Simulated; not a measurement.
Given:

Starting cell, VN (rock salt):

```xyz
2
Lattice="0.0000 2.0514 2.0514 2.0514 0.0000 2.0514 2.0514 2.0514 0.0000" Properties=species:S:1:pos:R:3 pbc="T T T"
N      0.0000     0.0000     0.0000
V      2.0514     2.0514     2.0514
```

In this cell atom 2 (V, nearest neighbour N at 2.051 Å; its periodic images, 2.9 Å or more away, move with it) is moved by s along Cartesian [110], unit vector (0.707, 0.707, 0.000); all other atoms and the cell stay fixed.

These are r2SCAN (plane waves to 500 eV, PAW, scalar-relativistic) values and carry that method's errors. k mesh 16×16×16 (Γ-centred), Fermi-Dirac smearing 0.05 eV. The energy includes the smearing's −TS. With partly filled bands, energies and forces of such displacements shift with the k mesh and the smearing. On this mesh the relaxed cell isn't quite at rest: it carries a pressure of -0.7 GPa (compression positive) at the zero of the scan. Relaxed VN ends ferromagnetic. VN was relaxed with its symmetry unable to fall. Other magnetic orders were not checked, so this need not be the ground state. The zero of ΔE is the undisplaced structure.

The scan covers s from -0.410 to 0.410 Å in 11 points.

Problem. Is this a single well or a double well?

Solution. A single well with its minimum at or next to zero displacement.

Problem. Is the energy the same for equal positive and negative displacements?

Solution. Even: the same for both signs. With its periodic images moving along, the atom's site symmetry in this cell is m-3m.

Problem. What force acts on the atom along the line at s = -0.410 Å?

Solution. 3.80 eV/Å.

Problem. What is the energy change at s = 0.410 Å?

Solution. 697 meV/cell.

Problem. What is the force constant k = d²E/ds² of this move at s = 0?

Solution. 5.80 eV/Å².

(A displaced cell: forces are minus the slopes of the energy, force constants its curvatures, and phonons follow from these.)
